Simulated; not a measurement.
CdTe (rock salt, Fm-3m) at seven volumes, LDA in a plane-wave PAW code, scaled uniformly. One row is withheld.

```csv
V (Å³/atom),P (GPa)
23.722,7.41
24.504,?
25.286,2.04
26.068,-0.01
26.850,-1.71
27.632,-3.14
28.414,-4.33
```

Q: Fit the shown pressures and predict the withheld one.

A: P = (3/2)B₀(x^(7/2) − x^(5/2))[1 + (3/4)(B′ − 4)(x − 1)] with x = (V₀/V)^(2/3). Least squares on the six rows gives V₀ = 26.066 Å³/atom, B₀ = 62.2 GPa, B′ = 4.97. At V = 24.504, x = 1.0421 and P = 4.48 GPa. The run itself gave 4.49 GPa.

This is a known high-pressure phase of the composition, computed here at zero pressure and temperature. The cell was relaxed with LDA under the symmetry of its start; of distortions, only those at the zone centre were tested. Scalar-relativistic: spin–orbit coupling is off unless named, which matters more the heavier the elements.

Potentials: the earlier of the program's two PAW sets. The files were generated under PBE; for other functionals the program regenerates the frozen cores, and for LDA and PBEsol the local potential too.
